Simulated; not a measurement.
Unnamed-code input:

Unnamed-code input:
```yaml
crystal:
  lattice:
    - [3.5708081333, -5.2729304256, 0.0]
    - [3.5708081333, 5.2729304256, 0.0]
    - [0.0, 0.0, 4.768374867]
  atoms:
    - { symbol: Lu, position: [0.628722868, 0.371277132, 0.25] }
    - { symbol: Lu, position: [0.371277132, 0.628722868, 0.75] }
    - { symbol: Cd, position: [0.1784570249, 0.8215429751, 0.25] }
    - { symbol: Cd, position: [0.8215429751, 0.1784570249, 0.75] }
    - { symbol: Cd, position: [0.1165617434, 0.3111940564, 0.25] }
    - { symbol: Cd, position: [0.8834382566, 0.6888059436, 0.75] }
    - { symbol: Cd, position: [0.3111940564, 0.1165617434, 0.75] }
    - { symbol: Cd, position: [0.6888059436, 0.8834382566, 0.25] }
kpoints:
  mp_grid: { grid: [7, 7, 9] }
  band_path:
    path:
      - [[0.0, 0.0, 0.0], [-0.5, 0.5, 0.0], [-0.3646486532, 0.6353513468, 0.0]]  # Γ-Y-C_0
      - [[0.3646486532, 0.3646486532, 0.0], [0.0, 0.0, 0.0], [0.0, 0.0, 0.5], [0.3646486532, 0.3646486532, 0.5]]  # Σ_0-Γ-Z-A_0
      - [[-0.3646486532, 0.6353513468, 0.5], [-0.5, 0.5, 0.5], [-0.5, 0.5, 0.0]]  # E_0-T-Y
      - [[0.0, 0.0, 0.0], [0.0, 0.5, 0.0], [0.0, 0.5, 0.5], [0.0, 0.0, 0.5], [-0.5, 0.5, 0.5]]  # Γ-S-R-Z-T
    npoints: 10
hamiltonian:
  xc: r2scan
  pseudopotentials: { kind: paw }
scf:
  n_extra_bands: 16
  convergence: { dr2_threshold: 0.0000000001 }
  occupations: { method: gaussian, width: 0.1 }
checkpoint: { write: metal.run }
output:
  forces: true
  stress: true
  eigenvalues: true
  cutoff_correction: 700 eV
  dos:
    e_range: [-15.0, 12.0]
    de: 0.05
    nscf_kmesh: { grid: [11, 11, 13] }
    projected: { site_lists: { cell: [Cd, Lu] } }
```

Output (shortened):

```
Lu: projections on atomic orbitals take those of the free atom [Kr 4d10] 4f14 5s2 5p6 5d1 6s2, of charge +0.00 (hamiltonian.pseudopotentials.projection_atoms) …
Pseudopotentials: kind: paw
Pseudopotential: Lu, paw, valence charge 25
Pseudopotential: Cd, paw, valence charge 20
Functional definition: r2SCAN
Crystal: 8 atoms, lattice volume = 179.564 Å³
Basis set: ecut = 500 eV, 4599 PW (Γ), exchange–correlation on 192×192×144 points (64 copies of the dense FFT grid, shifted against one another)
Bands: 101, of which v1, the nominal top of the filled ones, is band 85 counted from 1 (84 counted from 0)
Symmetry: 8 space group operations
Space group: Cmcm (ITA 63), of the structure as read, at distance tolerance 5.6e-5 Å
k-points: 80 of 441
PAW frozen core: Lu, regenerated for the run's functional
PAW frozen core: Cd, regenerated for the run's functional
Initial wavefunctions: pseudopotential atomic-orbital guess
Eigensolver: davidson
Functional: x = r2scan, c = r2scan; τ floored in thin density (d = 2e-4 eV/Å³)
SCF iter   1: F=—  HF=-79098.566868 eV  |F-HF|=—  |Δ(HF+E_count)|=         —  Δρ=7.68e-3  dr2=6.89e-2  dr2_τ=5.73e-2  ethr=1.77e-3  ⟨swp⟩=5.0  Hψ=34128  notcnv=0
all-band conjugate gradients solve this SCF's bands
preconditioner: auto → Kerker (q_TF=auto, 2.704 Å⁻¹)
SCF iter   2: F=—  HF=-79098.583701 eV  |F-HF|=—  |Δ(HF+E_count)|=   1.68e-2  Δρ=5.11e-3  dr2=3.74e-2  dr2_τ=7.42e-3  ethr=4.05e-5  ⟨swp⟩=3.0  Hψ=22197  notcnv=0  defer=692
SCF iter   3: F=—  HF=-79098.557079 eV  |F-HF|=—  |Δ(HF+E_count)|=   2.66e-2  Δρ=3.24e-3  dr2=1.59e-2  dr2_τ=1.09e-3  ethr=2.20e-5  ⟨swp⟩=2.9  Hψ=14515  notcnv=0  defer=681
SCF iter   4: F=—  HF=-79098.556362 eV  |F-HF|=—  |Δ(HF+E_count)|=   7.17e-4  Δρ=5.14e-4  dr2=6.57e-4  dr2_τ=9.18e-5  ethr=9.36e-6  ⟨swp⟩=2.0  Hψ=13116  notcnv=0  defer=681
SCF iter   5: F=—  HF=-79098.556484 eV  |F-HF|=—  |Δ(HF+E_count)|=   1.22e-4  Δρ=1.99e-4  dr2=1.31e-4  dr2_τ=2.94e-6  ethr=3.86e-7  ⟨swp⟩=2.0  Hψ=14053  notcnv=0  defer=681
SCF iter   6: F=—  HF=-79098.556502 eV  |F-HF|=—  |Δ(HF+E_count)|=   1.77e-5  Δρ=7.30e-5  dr2=1.56e-5  dr2_τ=3.30e-7  ethr=7.69e-8  ⟨swp⟩=2.0  Hψ=12676  notcnv=0  defer=681
SCF iter   7: F=—  HF=-79098.556494 eV  |F-HF|=—  |Δ(HF+E_count)|=   7.11e-6  Δρ=2.28e-5  dr2=1.69e-6  dr2_τ=5.62e-8  ethr=9.19e-9  ⟨swp⟩=2.9  Hψ=12931  notcnv=0  defer=681
SCF iter   8: F=—  HF=-79098.556748 eV  |F-HF|=—  |Δ(HF+E_count)|=   2.54e-4  Δρ=1.20e-5  dr2=4.44e-7  dr2_τ=2.23e-8  ethr=9.92e-10  ⟨swp⟩=2.4  Hψ=14152  notcnv=0  defer=681
SCF iter  14: F=-79098.556748 eV  HF=-79098.556748 eV  |F-HF|=0.00e0  |Δ(HF+E_count)|=  2.91e-11  Δρ=1.56e-7  dr2=3.01e-11  dr2_τ=1.94e-12  ethr=1.00e-12  ⟨swp⟩=5.5  Hψ=33312  notcnv=0
SCF 1 converged in 14 iterations: F = -79098.556748 eV  dr2 = 3.01e-11
NSCF: frozen V_eff on 114 k-points
NSCF: frozen V_eff on 252 k-points
SCF converged after 14 iterations
Free energy (F): -79098.556748 eV
Harris-Foulkes:  -79098.556748 eV  (|F-HF|=0.00e0)
Internal energy: -79098.541162 eV  (E = F + TS)
E sigma→0 (E₀):  -79098.548955 eV
Entropy (-TS):   -0.015586 eV (-1.948 meV/atom)
Estimated correction to a cutoff of 700 eV: -0.024183 eV
Fermi energy:    14.988255 eV
--- Per-component energies (eV) ---
  E_band       = -2428.511002
  E_kinetic    = 3870.040164
  E_local      = -30384.032896  (includes V_loc(G=0)·N_el)
  E_nonlocal   = 1331.435321
  E_hartree    = 13650.635701
  E_xc         = -1444.943877
  E_vxc        = -2071.919383  (∫ρ·V_xc dr)
  E_paw        = -39386.834562  (= ΣΔE_a)
  E_vpaw       = -2614.023449  (= ΣTr[D̂ρ^β])
  E_aug_tail   = 0.000061  (compensation charges beyond the density's cutoff)
  E_vtau       = 138.717700  (kinetic-family band-sum trace: ∫τ·v_τ [+ j·A + Jᵃ·Aᵃ] dr)
  E_ewald      = -26732.807495
  E_core_change = -2.033578  (= ΣΔE_core)
  E_smearing   = -0.015586  (= −TS)
  E_closure    =  0.000000  (closes the sum)
  Σ components = -79098.556748   (vs F -79098.556748, Δ=0.00e0)
  [band-id]    e_kinetic+e_local+e_nonlocal+2·e_hartree+e_vxc+e_vpaw+e_augmentation_tail+e_vtau = -2428.511082   (vs E_band -2428.511002, Δ=-7.99e-5)
--- Forces (eV/Å), atoms counted from 1 ---
  atom   1  Lu     0.00000000     0.00008954     0.00000000
  atom   2  Lu     0.00000000    -0.00008954     0.00000000
  atom   3  Cd     0.00000000     0.00004707     0.00000000
  atom   4  Cd     0.00000000    -0.00004707     0.00000000
  atom   5  Cd     0.00007799    -0.00011027     0.00000000
  atom   6  Cd    -0.00007799     0.00011027     0.00000000
  atom   7  Cd     0.00007799     0.00011027     0.00000000
  atom   8  Cd    -0.00007799    -0.00011027     0.00000000
  max |Σ_I F_I| component: 0.00e0 eV/Å
--- Stress (GPa, compression-positive) ---
        0.001432       0.000000       0.000000
        0.000000       0.005118       0.000000
        0.000000       0.000000       0.007221
  P = ⅓ Tr σ = 0.0046 GPa (0.046 kbar)
  The stress holds the Pulay correction. Without it, at fixed plane waves, as pw.x and ABINIT print it: P = -0.0830 GPa
  The stress includes an estimate of the error left by incomplete SCF convergence (largest component 0.0000 GPa).
--- Band table (eV; the first three rows and the last of 80) ---
  k-point 0: bands = ["-90.8403", "-90.8402", "-90.7665", "-90.7658", "-90.7656", "-90.7649", "-50.9859", "-50.9847", "-50.9764", "-50.9750", "-50.9449", "-50.9447", "-50.9037", "-50.8999", "-50.8999", "-50.8977", "-50.8937", "-50.8937", "-50.8908", "-50.8893", "-50.8767", "-50.8711", "-50.8677", "-50.8637", "-43.3748", "-43.3693", "-13.4502", "-13.4367", "-13.4218", "-13.4067", "-13.3856", "-13.3170", "5.1301", "5.1423", "5.1969", "5.2067", "5.2275", "5.3467", "5.3499", "5.4044", "5.4715", "5.4823", "5.5570", "5.5581", "5.7258", "5.8560", "5.9155", "5.9256", "5.9425", "5.9753", "6.0279", "6.0476", "6.0517", "6.0640", "6.1555", "6.2535", "6.2552", "6.2668", "6.2693", "6.2736", "6.3745", "6.4469", "6.6014", "9.4712", "9.4741", "9.4791", "9.4852", "9.4874", "9.4885", "9.4894", "9.4946", "9.5018", "9.5030", "9.5038", "9.5041", "9.5064", "9.5068", "11.2852", "11.4614", "11.5538", "12.0609", "12.2991", "13.2375", "13.9732", "15.9269", "15.9890", "16.1497", "16.8193", "17.0682", "17.1711", "17.8681", "18.1727", "18.5286", "18.6879", "19.3810", "19.6496", "20.2782", "20.4968", "20.5277", "20.8115", "21.0215"]
  k-point 1: bands = ["-90.8403", "-90.8402", "-90.7665", "-90.7658", "-90.7657", "-90.7649", "-50.9859", "-50.9848", "-50.9760", "-50.9749", "-50.9453", "-50.9450", "-50.9030", "-50.9002", "-50.8999", "-50.8977", "-50.8945", "-50.8927", "-50.8914", "-50.8893", "-50.8763", "-50.8709", "-50.8676", "-50.8639", "-43.3746", "-43.3694", "-13.4511", "-13.4362", "-13.4222", "-13.4135", "-13.3790", "-13.3178", "5.0953", "5.1610", "5.2086", "5.2204", "5.2560", "5.3117", "5.3802", "5.3818", "5.4790", "5.5117", "5.5504", "5.5870", "5.7043", "5.7995", "5.9102", "5.9424", "5.9444", "6.0260", "6.0346", "6.0369", "6.0390", "6.0601", "6.1655", "6.1773", "6.1856", "6.2668", "6.3223", "6.3616", "6.4557", "6.4745", "6.5654", "9.4726", "9.4759", "9.4782", "9.4845", "9.4862", "9.4877", "9.4887", "9.4980", "9.5011", "9.5035", "9.5038", "9.5041", "9.5064", "9.5077", "11.3502", "11.5221", "11.6352", "12.0787", "12.1908", "13.2920", "13.5554", "15.6037", "15.9024", "16.2504", "16.3095", "16.7443", "17.4342", "18.2449", "18.4901", "18.5596", "18.8108", "19.3846", "19.8823", "19.9234", "20.2211", "20.2839", "20.8737", "21.4759"]
  k-point 2: bands = ["-90.8402", "-90.8402", "-90.7664", "-90.7658", "-90.7657", "-90.7650", "-50.9860", "-50.9851", "-50.9752", "-50.9745", "-50.9464", "-50.9458", "-50.9011", "-50.9010", "-50.9000", "-50.8976", "-50.8950", "-50.8929", "-50.8918", "-50.8895", "-50.8751", "-50.8706", "-50.8674", "-50.8645", "-43.3741", "-43.3699", "-13.4529", "-13.4346", "-13.4253", "-13.4232", "-13.3673", "-13.3204", "5.0622", "5.2079", "5.2442", "5.2478", "5.2567", "5.2622", "5.4124", "5.4514", "5.4782", "5.5254", "5.5725", "5.6191", "5.6324", "5.6538", "5.9320", "5.9486", "5.9493", "5.9915", "6.0162", "6.0581", "6.0904", "6.0921", "6.0959", "6.1655", "6.2127", "6.2631", "6.3366", "6.4407", "6.4695", "6.5179", "6.7458", "9.4756", "9.4763", "9.4802", "9.4830", "9.4838", "9.4874", "9.4882", "9.4986", "9.5030", "9.5037", "9.5044", "9.5049", "9.5062", "9.5102", "11.1478", "11.5450", "11.7837", "11.8675", "12.5595", "13.4498", "13.4591", "14.8957", "15.3007", "15.3776", "15.4603", "17.5989", "17.6759", "18.4406", "18.5009", "18.5354", "18.7020", "19.2704", "19.5833", "20.1660", "20.1983", "20.7603", "20.8821", "21.1047"]
  k-point 79: bands = ["-90.8402", "-90.8402", "-90.7662", "-90.7660", "-90.7654", "-90.7653", "-50.9850", "-50.9849", "-50.9738", "-50.9737", "-50.9471", "-50.9469", "-50.9029", "-50.9026", "-50.8988", "-50.8980", "-50.8965", "-50.8955", "-50.8891", "-50.8890", "-50.8721", "-50.8711", "-50.8666", "-50.8660", "-43.3724", "-43.3714", "-13.4540", "-13.4490", "-13.4313", "-13.4273", "-13.3425", "-13.3331", "5.2058", "5.2324", "5.3428", "5.3674", "5.3787", "5.4027", "5.4596", "5.5115", "5.6030", "5.6258", "5.6442", "5.6898", "5.7582", "5.7701", "5.7834", "5.8704", "5.8892", "5.9508", "5.9526", "5.9719", "6.0247", "6.0292", "6.0445", "6.1266", "6.1734", "6.1901", "6.1914", "6.2001", "6.4218", "6.4535", "9.1927", "9.4663", "9.4817", "9.4851", "9.4852", "9.4857", "9.4905", "9.4925", "9.4966", "9.5060", "9.5066", "9.5070", "9.5090", "9.5123", "9.5185", "10.0116", "10.1805", "10.9245", "11.2838", "11.9215", "12.2181", "13.0173", "15.4155", "16.0075", "16.4790", "16.6057", "17.3501", "17.4847", "17.5211", "17.7489", "18.3915", "18.6119", "19.6462", "19.8828", "19.8922", "20.3758", "22.2032", "22.3573", "22.3892"]
  band table: 101 of 101 bands, residual norms ≤ 1.0e-3 eV
```

Cost: around 11 core-minutes (rough) on shared cores.

The workflow started from a Materials Project entry (that database holds measured and hypothetical structures alike); the Crystallography Open Database files this formula in space group No. 63, but the cells were not matched. Whether it is the stable phase at ambient conditions was not checked. Symmetry was held in the r²SCAN relaxation; its stability against distortions is not shown here. Axis ratios of metals converge slowly with the k-mesh, so a and c are less sure than the volume. Scalar-relativistic: spin–orbit coupling is off unless named, which matters more the heavier the elements.

Potentials: the later of the program's two PAW sets.

The unnamed code is a plane-wave DFT program.
